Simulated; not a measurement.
## Hypothetical Mo (simple cubic), energy against volume

hypothetical Mo (simple cubic)

```xyz
1
Lattice="2.5988 0.0000 0.0000 0.0000 2.5988 0.0000 0.0000 0.0000 2.5988" Properties=species:S:1:pos:R:3 pbc="T T T"
Mo     0.0000     0.0000     0.0000
```

E(V) scan at fixed shape, V₀ the volume above. Symmetry pins the atoms to their sites.

Method: PBE (plane waves to 420 eV, PAW, scalar-relativistic). k mesh 18×18×18 (Γ-centred), Fermi-Dirac smearing 0.05 eV. The energy includes the smearing's −TS. Stress and pressure are positive under compression. Mo is run without spin polarisation. Mo was placed on the given prototype; in this space group it isn't among the measured cells at hand, so it is a hypothetical phase, unless it forms under other conditions; the measured ambient cells at hand have space group No. 229. Mo was relaxed with its symmetry unable to fall. ΔE is measured from the relaxed starting cell.

```tsv
a (Å)	ΔE (meV/atom)	P (GPa)
2.5092	125	25.0
2.5322	67	17.5
2.5548	28	10.9
2.5770	7	5.1
2.5988	0	0.0
2.6203	6	-4.4
2.6415	24	-8.4
2.6622	52	-11.8
2.6827	88	-14.8
```

Derived quantities:

```yaml
pressure_at_the_smallest_volume: 25.0 GPa
energy_cost_of_the_largest_compression: 125 meV/atom
energy_cost_of_the_largest_expansion: 88 meV/atom
Bulk modulus B₀ (third-order Birch-Murnaghan fit): 190 GPa
Pressure derivative B₀′ (fit): 4.2
equilibrium_volume_of_the_fit: 17.55 Å³/atom
Pressure for 5 % compression (fit): 10.9 GPa
```

(A scan under strain: stresses follow from slopes of the energy per volume, elastic moduli from its curvatures.)
